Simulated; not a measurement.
A starting guess for Sn:

```xyz
1
Lattice="3.2501 0.0000 0.0000 -1.6250 2.8147 0.0000 0.0000 0.0000 3.0226" Properties=species:S:1:pos:R:3 pbc="T T T"
Sn     0.0000     0.0000     0.0000
```

**Question.** What pressure does PBEsol (plane waves, PAW) find here?

**Answer.** -1.6 GPa.

**Question.** Cell and atoms are relaxed under the start's symmetry. What changes?

**Answer.** The volume shrinks by 3.0 % and the energy changes by -8 meV/atom; space group P6/mmm. Structure at the end of this first relaxation, on a coarse k-mesh:
```xyz
1
Lattice="3.1969 0.0000 0.0000 -1.5984 2.7686 0.0000 0.0000 0.0000 3.0297" Properties=species:S:1:pos:R:3 pbc="T T T"
Sn     0.0000     0.0000     0.0000
```

The start of the workflow was typed in or built on a structure type; neither database checked (COD, Materials Project) lists it. It is not the phase usual at ambient conditions (space group No. 141). The PBEsol relaxation kept the symmetry of its start; whether a distortion lowers the energy is not shown. Scalar-relativistic: spin–orbit coupling is off unless named, which matters more the heavier the elements.

Potentials: the earlier of the program's two PAW sets. The files were generated under PBE; for other functionals the program regenerates the frozen cores, and for LDA and PBEsol the local potential too.
